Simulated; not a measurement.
**Energy ranking of NaAlO3 structures**

Method: DFT PBE, scalar-relativistic, plane waves, PAW. All cells share a 420 eV cutoff and Γ-centred k meshes spaced at most about 0.3 Å⁻¹ (about 0.25 or finer for metals, 2π included). Spin is collinear in cells that carry moments; the others ran without spin or lost their moments.

The zero of energy is the elements' standard structures at the same level (O₂ as a molecule); no fitted shifts are applied.

These are static total energies at zero pressure. Larger cells and other orderings weren't all tried, so the list isn't exhaustive. No dispersion correction is applied, so the spacing and binding between layers, chains or molecules are poorly described (Immm at 24.8 Å³/atom, Immm at 29.6 Å³/atom), and this can change margins and order among such cells. Kohn–Sham gaps at this level usually fall short of measured ones. The magnetic state reached may not be the lowest.

Invented guesses were relaxed alike, and ends that match in structure, energy and magnetic state were merged. ΔE counts from the first row. Coordination counts O atoms around Al and Na (those within 1.25 times the shortest such distance or 1.15 times the sum of covalent radii). The ends were matched against large subsets of the Crystallography Open Database and the Materials Project, so a missing match doesn't prove that a structure is unreported.

| # | reached from | type and space group | atoms | Å³/atom | coordination | ΔE (meV/atom) | gap on mesh (eV) | moments | in databases |
| --- | --- | --- | --- | --- | --- | --- | --- | --- | --- |
| 1 | random cell | R-3m (No. 166) | 5 | 10.6 | Na 12, Al 6 | 0 | 0.00 | parallel, 0.6 μB | matches a Materials Project cell |
| 2 | random cell | Immm (No. 71) | 5 | 24.8 | Na 2, Al 4 | 559 | 0.00 | parallel, 0.5 μB | no match |
| 3 | random cell | Immm (No. 71) | 5 | 29.6 | Na 2, Al 2 | 1361 | 0.46 | none | no match |

The lowest: Space group R-3m (No. 166), trigonal, a = 5.187 Å, c = 6.819 Å. Na is surrounded by 12 O at 2.59–2.72 Å; around Al lie 6 O at 1.88 Å; around O lie 2 Al at 1.88 Å, 4 Na at 2.59–2.72 Å and 8 O at 2.59–2.72 Å. Its energy over the elements is −1.68 eV/atom. It lies below the elements, which doesn't yet make it stable against other compounds or structures. An observed structure of this formula, if there is one, may be missing.

```xyz
5
Lattice="2.5936 1.4974 2.2729 -2.5936 1.4974 2.2729 0.0000 -2.9949 2.2729" Properties=species:S:1:pos:R:3 pbc="T T T"
Na    0.0000    0.0000    3.4094
Al    0.0000    0.0000    0.0000
O    -1.2968    0.7487    1.1365
O     0.0000   -1.4974    1.1365
O     1.2968    0.7487    1.1365
```

The second: Space group Immm (No. 71), orthorhombic, a = 3.584 Å, b = 7.786 Å, c = 8.877 Å. Na has 2 O at 2.14 Å; Al has 4 O at 1.76–1.79 Å; O on a site of symmetry m2m has 1 Al at 1.76 Å and 1 Na at 2.14 Å; around O on a site of symmetry mmm lie 2 Al at 1.79 Å. Counting O atoms around Al and Na, the first has Na 12, Al 6 and the second has Na 2, Al 4. Cells relaxed within their symmetry can be saddle points. Some candidate types were left out of the draw beforehand, so a known form may be missing.
